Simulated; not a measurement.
## Structures of Ba2NCl: which is lowest?

Plane-wave DFT with scalar-relativistic PAW potentials, cutoff 420 eV, Γ-centred meshes chosen by cell and gap, Gaussian smearing with energies taken to zero width. Every cell was relaxed (cell and atoms) in a run of its own, within the symmetry of its start. Functional: PBE.

Relaxed structures (starts from databases or built by putting these elements on another compound's sites):
A. P4/mmm, 4 atoms in the computed cell, a = 5.121 Å, c = 3.671 Å; sites (symmetry × multiplicity) Ba mmm. × 2, N 4/mmm × 1, Cl 4/mmm × 1; start: built
B. R-3m, 4 atoms in the computed cell, a = 4.123 Å, c = 22.978 Å; sites (symmetry × multiplicity) Ba 3m × 6, N -3m × 3, Cl -3m × 3; start: database

Problem. Rank them by energy. Could pressure change the order?

Solution.
| structure | group | E − E(lowest) (meV/atom) | V (Å³/atom) | gap on mesh (eV) |
| --- | --- | --- | --- | --- |
| B | R-3m | 0.0 | 28.19 | 1.10 |
| A | P4/mmm | 569 | 24.06 | 0.00 |

B is lowest, 569 meV/atom under A. A is denser by 4.12 Å³/atom, so pressure favours it: ΔE/ΔV, with ΔE in eV and 1 eV/Å³ = 160.2 GPa, gives about 22 GPa for equal enthalpy if both cells were rigid; at such pressures compression changes ΔV much, so this is a scale only. Other structures may lie lower than all of these, and vibrations aren't counted.

Spin-orbit coupling is left out, which matters for the bands of heavy elements.

Timing: of two timed runs behind this (PBE cell relaxation; inputs of 4 atoms), the shorter took 44 s of wall time and the longer 3.1 min, on one thread of Arm Neoverse V1. Launch command: `dft run input.yaml --threads 1 --pin off --max-ram 2560MiB --backend cpu --events-out ev --progress --plain --runs-dir out`. The hosts were shared with other jobs. The program was a development build.
